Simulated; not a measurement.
**Question.** Monolayer Bi (flat square-type, P4/mmm in the vacuum cell, 1 atoms) is relaxed with DFT-r²SCAN+D4 with PAW potentials. What in-plane lattice constant results?

**Answer.** a = 3.098 Å.

Electronic character: metallic. Work function: 4.73 eV. Gap with spin–orbit coupling: none.

The layer was typed in or built on a layer type; whether it exists free-standing was not checked. It is flat by the symmetry kept. The cell was relaxed with r²SCAN+D4 under the symmetry of its start; whether a distortion lowers the energy is not shown. The pairwise dispersion correction was not fitted to metals. Scalar-relativistic: spin–orbit coupling is off unless named, which matters more the heavier the elements.

Potentials: the later of the program's two PAW sets.
